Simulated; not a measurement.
GaSb in space group Immm (No. 71; Ga on 2a, Sb on 2c) at seven volumes, DFT-PBEsol with PAW potentials, shape and atoms relaxed at each. One row is withheld.

```
V (Å³/atom)  P (GPa)
-----------  -------
20.672          7.39
21.354          4.47
22.035             ?
22.717          0.00
23.398         -1.72
24.080         -3.18
24.761         -4.40
```

Task: Fit the shown pressures and predict the withheld one.

Result: P = (3/2)B₀(x^(7/2) − x^(5/2))[1 + (3/4)(B′ − 4)(x − 1)] with x = (V₀/V)^(2/3). Least squares on the six rows gives V₀ = 22.716 Å³/atom, B₀ = 62.6 GPa, B′ = 4.75. At V = 22.035, x = 1.0205 and P = 2.05 GPa. The run itself gave 2.04 GPa.

The workflow started from a Materials Project entry (that database holds measured and hypothetical structures alike); the Crystallography Open Database copy checked does not list it. It is not the phase usual at ambient conditions (space group No. 216). The cell was relaxed with PBEsol under the symmetry of its start; of distortions, only those at the zone centre were tested, and some modes there are weakly imaginary. Scalar-relativistic: spin–orbit coupling is off unless named, which matters more the heavier the elements.

Potentials: the earlier of the program's two PAW sets. The files were generated under PBE; for other functionals the program regenerates the frozen cores, and for LDA and PBEsol the local potential too.
